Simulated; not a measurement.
An input:

Input:
```yaml
crystal:
  lattice:
    - [2.0958091308, 1.2100159658, 0.8516123315]
    - [-2.0958091308, 1.2100159658, 0.8516123315]
    - [0.0, -2.4200319317, 0.8516123315]
  atoms:
    - { symbol: V, position: [0.0, 0.0, 0.0] }
kpoints:
  mp_grid: { grid: [19, 19, 19] }
basis: { xc_grid: 2 }
hamiltonian:
  xc: pbesol
  pseudopotentials: { kind: paw }
scf:
  occupations: { method: gaussian, width: 0.1 }
relax:
  f_tol: 0.002
  max_steps: 60
  cell: { stress_tol: 0.015 }
output: { eigenvalues: true }
```

Question: How many symmetry operations and irreducible k-points will the run report?

Answer: 12 operations, 670 of 6859 k-points.

Question: With a cutoff of 420 eV, how many plane waves at Γ?

Answer: 249.

It took about 40 core-seconds (a rough figure) on shared server cores.

The starting cell is bcc vanadium (W type) with a slight trigonal distortion, so it has fewer symmetry operations than ideal bcc (Im-3m). The PBEsol relaxation removed nearly all of the distortion. No spin polarisation was allowed.

Potentials: the later of the program's two PAW sets.

The program is a plane-wave DFT code.
